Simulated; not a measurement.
### Question
Hf (bcc (W type), Im-3m) is relaxed with PBE+D3(BJ) (plane waves, PAW). What lattice parameters of the conventional cell result?

### Answer
a = 3.505 Å.

This is a known high-temperature phase of the composition, computed here at zero pressure and temperature. Symmetry was held in the PBE+D3(BJ) relaxation. At this level the phase is mechanically unstable. The run is not spin-polarised. The pairwise dispersion correction was not fitted to metals. Spin–orbit coupling is left out wherever it is not named.

Potentials: the later of the program's two PAW sets.
